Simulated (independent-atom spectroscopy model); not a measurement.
X-ray reflectivity of ZnO / BN / SiC

Calculated: specular X-ray reflectivity by Parratt recursion with Névot-Croce roughness and Henke factors; no beam divergence or background; θ is the grazing angle of incidence, not 2θ. Photon energy 8047.8 eV; layers from the top.

| layer | density (g/cm³) | thickness (nm) | roughness of its top (nm) |
| --- | --- | --- | --- |
| ZnO | 5.14 | 4.74 | 0.48 |
| BN | 1.9 | 32.1 | 0.36 |
| SiC | 3.21 | substrate | 0.68 |

(θ (°), log₁₀ R): (0.080, -0.01), (0.110, -0.01), (0.140, -0.01), (0.170, -0.01), (0.200, -0.02), (0.230, -0.03), (0.260, -0.30), (0.290, -0.50), (0.320, -0.60), (0.350, -1.11), (0.380, -1.04), (0.410, -0.97), (0.440, -1.23), (0.470, -1.52), (0.500, -1.41), (0.530, -1.44), (0.560, -1.73), (0.590, -1.95), (0.620, -1.86), (0.650, -1.94), (0.680, -2.26), (0.710, -2.51), (0.740, -2.41), (0.770, -2.50), (0.800, -2.93), (0.830, -3.29), (0.860, -3.11), (0.890, -3.26), (0.920, -4.03), (0.950, -4.26), (0.980, -3.82), (1.010, -4.24), (1.040, -4.56), (1.070, -3.77), (1.100, -3.67), (1.130, -3.92), (1.160, -3.84), (1.190, -3.54), (1.220, -3.52), (1.250, -3.69), (1.280, -3.71), (1.310, -3.56), (1.340, -3.55), (1.370, -3.71), (1.400, -3.80), (1.430, -3.72), (1.460, -3.72), (1.490, -3.88), (1.520, -4.04), (1.550, -4.02), (1.580, -4.03), (1.610, -4.21), (1.640, -4.45), (1.670, -4.50), (1.700, -4.52), (1.730, -4.74), (1.760, -5.16), (1.790, -5.34), (1.820, -5.37), (1.850, -5.84)

The reflectivity stays below one half from 0.26° on. Away from its ends the grid shows 11 minima deeper than 0.02 in log₁₀ R, and log₁₀ R is -5.8 at 1.85°. Above the critical angle this step would barely resolve the fastest fringes.
